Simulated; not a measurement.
## Sn₂Ge₃ and its competing phases

Computed with an electronic-structure code, DFT PBE, scalar-relativistic, plane waves, PAW. All cells share a 420 eV cutoff and Γ-centred k meshes spaced at most about 0.3 Å⁻¹ (about 0.25 or finer for metals, 2π included). No spin polarisation.

Formation energies are uncorrected and refer to the elements' standard structures at the same level. The references include grey tin.

Temperature and zero-point effects are left out.

The competitors are the elements and 3 reference phases of this chemical system (from databases or known types: Sn3Ge, SnGe, SnGe2), relaxed at the same level; other known phases may be missing.

The candidate was reached from: Sn and Ge ordered on fcc sites.

```xyz
5
Lattice="0.0000 2.3831 10.8898 2.2029 0.0000 10.8898 2.2029 2.3831 0.0000" Properties=species:S:1:pos:R:3 pbc="T T T"
Sn    2.2029    2.3831   14.9995
Sn    2.2029    2.3831    6.7801
Ge    2.2029    2.3831   19.9522
Ge    2.2029    2.3831   10.8898
Ge    2.2029    2.3831    1.8274
```

Question: Where does it stand against these competitors?

Answer: Not stable. Its formation energy is 0.230 eV/atom. The lowest competing mixture at this composition is this:

| phase | space group | source | share of atoms | ΔE_f (eV/atom) |
| --- | --- | --- | --- | --- |
| Sn | - | element | 0.4000 | 0.000 |
| Ge | - | element | 0.6000 | -0.0032 |

The lowest database cell of Ge (-0.0032) lies slightly below the reference, hence the non-zero entry.

The mixture lies at -0.002 eV/atom, and the candidate lies 0.23 eV/atom above it. The candidate matches no cell in the subsets of the Crystallography Open Database and the Materials Project at hand. A phase this far over the hull is unlikely to be made.
